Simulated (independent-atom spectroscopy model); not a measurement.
## Ion backscattering of Ca₂Mn₉O₁₃

Material: Ca₂Mn₉O₁₃, density 4.654 g/cm³ (from a DFT-relaxed cell). Calculated for a thin film: kinematic factor at the mean atomic weight, Rutherford cross section in the laboratory frame with L'Ecuyer screening, area = atoms × cross section. Energy loss, isotope splitting and nuclear resonances are left out, resolution is ideal, and atoms about as light as the ion give no peak.

Conditions: 2 MeV ⁴He ions, scattering angle 165°.

```
energy (keV)  assignment  relative intensity  kinematic factor  cross section (b/sr)
         732           O                13.2            0.3659                0.0757
        1349          Ca                14.1            0.6743                 0.525
        1501          Mn               100.0            0.7505                 0.827
```
